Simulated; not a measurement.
Task: Ti2N (anti-rutile, P4_2/mnm) is relaxed with PBE in a plane-wave PAW code. What lattice parameters of the conventional cell result?

Result: a = 4.952 Å, c = 3.033 Å.

Task: Give the free coordinates with the occupied sites.

Result: In one choice of origin and axes:

```
atom  site  symmetry       x       y       z
----  ----  --------  ------  ------  ------
Ti      4f      m.2m  0.2971  0.2971  0.0000
N       2a      m.mm  0.0000  0.0000  0.0000
```

Task: Is it a metal or does it have a gap at this level?

Result: No gap at this level.

The workflow started from a Materials Project entry (that database holds measured and hypothetical structures alike); the Crystallography Open Database files this formula in space group No. 136, but the cells were not matched. Whether it is the stable phase at ambient conditions was not checked. Symmetry was held in the PBE relaxation; its stability against distortions is not shown here. No spin polarisation was allowed.

Potentials: the earlier of the program's two PAW sets.
